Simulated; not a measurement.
An input:

Input:
```yaml
crystal:
  lattice:
    - [6.4955547999, 0.0, 0.0]
    - [0.0, 13.4225065622, 0.0]
    - [-3.7797378913, 0.0, 8.7107717898]
  atoms:
    - { symbol: As, position: [0.345756901, 0.0217272119, 0.1003988169] }
    - { symbol: As, position: [0.654243099, 0.9782727881, 0.8996011831] }
    - { symbol: As, position: [0.654243099, 0.5217272119, 0.3996011831] }
    - { symbol: As, position: [0.345756901, 0.4782727881, 0.6003988169] }
    - { symbol: As, position: [0.5682832927, 0.8624792822, 0.4394579545] }
    - { symbol: As, position: [0.4317167073, 0.1375207178, 0.5605420455] }
    - { symbol: As, position: [0.4317167073, 0.3624792822, 0.0605420455] }
    - { symbol: As, position: [0.5682832927, 0.6375207178, 0.9394579545] }
    - { symbol: As, position: [0.1422758527, 0.8656062993, 0.331031315] }
    - { symbol: As, position: [0.8577241473, 0.1343937007, 0.668968685] }
    - { symbol: As, position: [0.8577241473, 0.3656062993, 0.168968685] }
    - { symbol: As, position: [0.1422758527, 0.6343937007, 0.831031315] }
    - { symbol: As, position: [0.3374120768, 0.8374915748, 0.026994351] }
    - { symbol: As, position: [0.6625879232, 0.1625084252, 0.973005649] }
    - { symbol: As, position: [0.6625879232, 0.3374915748, 0.473005649] }
    - { symbol: As, position: [0.3374120768, 0.6625084252, 0.526994351] }
    - { symbol: Se, position: [0.6564799969, 0.0171684727, 0.3502401314] }
    - { symbol: Se, position: [0.3435200031, 0.9828315273, 0.6497598686] }
    - { symbol: Se, position: [0.3435200031, 0.5171684727, 0.1497598686] }
    - { symbol: Se, position: [0.6564799969, 0.4828315273, 0.8502401314] }
    - { symbol: Se, position: [0.0696851433, 0.0265826252, 0.2092681753] }
    - { symbol: Se, position: [0.9303148567, 0.9734173748, 0.7907318247] }
    - { symbol: Se, position: [0.9303148567, 0.5265826252, 0.2907318247] }
    - { symbol: Se, position: [0.0696851433, 0.4734173748, 0.7092681753] }
    - { symbol: Se, position: [0.6294552814, 0.7661053062, 0.2457833813] }
    - { symbol: Se, position: [0.3705447186, 0.2338946938, 0.7542166187] }
    - { symbol: Se, position: [0.3705447186, 0.2661053062, 0.2542166187] }
    - { symbol: Se, position: [0.6294552814, 0.7338946938, 0.7457833813] }
    - { symbol: Se, position: [0.0449168377, 0.7751307945, 0.0951855617] }
    - { symbol: Se, position: [0.9550831623, 0.2248692055, 0.9048144383] }
    - { symbol: Se, position: [0.9550831623, 0.2751307945, 0.4048144383] }
    - { symbol: Se, position: [0.0449168377, 0.7248692055, 0.5951855617] }
kpoints:
  mp_grid: { grid: [5, 2, 4] }
  band_path:
    path:
      - [[0.0, 0.0, 0.0], [0.0, 0.5, 0.0], [0.0, 0.5, 0.5], [0.0, 0.0, 0.5], [0.0, 0.0, 0.0], [-0.5, 0.0, 0.5], [-0.5, 0.5, 0.5], [0.0, 0.5, 0.0], [-0.5, 0.5, 0.0], [-0.5, 0.0, 0.0], [0.0, 0.0, 0.0]]  # Γ-Z-D-B-Γ-A-E-Z-C_2-Y_2-Γ
      - [VBM, CBM]
    npoints: 6
basis: { xc_grid: 2 }
hamiltonian:
  xc: lda
  pseudopotentials: { kind: paw }
scf:
  n_extra_bands: 40
  convergence: { dr2_threshold: 0.0000000001 }
  occupations: { method: fixed }
checkpoint: { write: static.run }
output:
  forces: true
  stress: true
  eigenvalues: true
  cutoff_correction: 700 eV
  dos:
    e_range: [-15.0, 12.0]
    de: 0.05
    nscf_kmesh: { grid: [7, 4, 5] }
    projected: { site_lists: { cell: [As, Se] } }
```

Problem. How many symmetry operations and irreducible k-points will the run report?

Solution. 4 operations, 22 of 40 k-points.

Problem. With a cutoff of 420 eV, how many plane waves at Γ?

Solution. 14835.

It took about 80 core-minutes (a rough figure) on shared server cores.

Space group P2_1/c. The workflow started from a Materials Project entry (that database holds measured and hypothetical structures alike); the Crystallography Open Database files this formula in space group No. 14, but the cells were not matched. Whether it is the stable phase at ambient conditions was not checked. The LDA relaxation kept the symmetry of its start; whether a distortion lowers the energy is not shown. A crystal of weakly bound molecules computed without a dispersion correction: the cell and the soft elastic constants depend strongly on that.

Potentials: the later of the program's two PAW sets.

The program is a plane-wave DFT code.
